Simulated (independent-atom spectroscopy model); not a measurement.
X-ray reflectivity of WO₃ / Be / LiNbO₃ / Si

Simulated: specular X-ray reflectivity by Parratt recursion with Névot-Croce roughness and Henke factors; no beam divergence or background; θ is the grazing angle of incidence, not 2θ. Photon energy 8047.8 eV; layers from the top.

```csv
layer,density (g/cm³),thickness (nm),roughness of its top (nm)
WO₃,6.4,3.57,0.39
Be,1.72,5.75,0.22
LiNbO₃,4.41,7.31,0.5
Si,2.33,substrate,0.84
```

```
θ (°)  log₁₀ R
  0.1    -0.02
 0.15    -0.03
  0.2    -0.06
 0.25    -0.26
  0.3    -1.37
 0.35    -1.28
  0.4    -0.89
 0.45    -0.92
  0.5    -1.12
 0.55    -1.44
  0.6    -1.73
 0.65    -1.90
  0.7    -2.04
 0.75    -2.28
  0.8    -2.59
 0.85    -2.71
  0.9    -2.61
 0.95    -2.58
    1    -2.69
 1.05    -2.93
  1.1    -3.31
 1.15    -3.85
  1.2    -4.59
 1.25    -6.22
  1.3    -4.74
 1.35    -4.18
  1.4    -3.95
 1.45    -3.92
  1.5    -4.03
 1.55    -4.21
  1.6    -4.29
 1.65    -4.18
  1.7    -4.04
 1.75    -3.96
  1.8    -3.94
 1.85    -3.95
  1.9    -3.98
 1.95    -4.05
    2    -4.16
 2.05    -4.32
```

The reflectivity stays below one half from 0.3° on. Away from its ends the grid shows 4 minima deeper than 0.02 in log₁₀ R, and log₁₀ R is -4.3 at 2.05°.
